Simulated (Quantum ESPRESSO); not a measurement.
# Electric field gradients in K3ScF6 (changed cell)

```
CELL_PARAMETERS angstrom
      0.00000     4.43187     4.56617
      4.43187     0.00000     4.56617
      4.43187     4.43187     0.00000
ATOMIC_POSITIONS crystal
  K  0.75000 0.75000 0.75000
  K  0.25000 0.25000 0.25000
  K  0.50000 0.50000 0.50000
  Sc 0.00000 0.00000 0.00000
  F  0.77419 0.22581 0.22581
  F  0.22581 0.77419 0.77419
  F  0.22581 0.77419 0.22581
  F  0.77419 0.22581 0.77419
  F  0.22274 0.22274 0.77726
  F  0.77726 0.77726 0.22274
```
The cell was made here from a computed Materials Project entry: strained by +2 % along the cube axis and by -1 % across it, atoms relaxed (PBE without dispersion, pw.x of a modified build of Quantum ESPRESSO, symmetry kept). The parent is K3ScF6 in Fm-3m; whether this form has been observed was not checked. Stability against distortions was not tested. The run has no spin polarisation.

Computed: field gradients by the PAW reconstruction of the field gradient on a scalar-relativistic PBE ground state (Quantum ESPRESSO, JTH datasets), 22.5 Ha, k-mesh 5×5×5 through Γ.

```json
[
 {"site": "K1 (atoms 1, 2)", "site symmetry": "-4m2", "Vzz (a.u.)": "under 0.02", "η_Q": "–", "∣C_Q∣ (MHz)": "under 0.27 (³⁹K)"},
 {"site": "K2 (atom 3)", "site symmetry": "4/mmm", "Vzz (a.u.)": "0.151", "η_Q": "0.00", "∣C_Q∣ (MHz)": "2.07 (³⁹K)"},
 {"site": "Sc (atom 4)", "site symmetry": "4/mmm", "Vzz (a.u.)": "0.134", "η_Q": "0.00", "∣C_Q∣ (MHz)": "6.93 (⁴⁵Sc)"},
 {"site": "F1 (atoms 5, 6, 7, 8)", "site symmetry": "m2m", "Vzz (a.u.)": "0.068", "η_Q": "0.55", "∣C_Q∣ (MHz)": "–"},
 {"site": "F2 (atoms 9, 10)", "site symmetry": "4mm", "Vzz (a.u.)": "0.122", "η_Q": "0.00", "∣C_Q∣ (MHz)": "–"}
]
```

Quadrupole moments taken as inputs (sizes, barn, from the tables of PySCF and pymatgen): ³⁹K 0.0585, ⁴⁵Sc 0.22.

Convention: |Vzz| is the largest principal value, η_Q = (Vxx − Vyy)/Vzz, |C_Q| = |eQVzz/h|. Cores are frozen. Against all-electron runs on small test molecules, this scheme's |Vzz| missed by +10 % on K, −11 % on Sc, −6 to +4 % (−29 % in KF) on F. Static lattice: thermal averaging is not included.
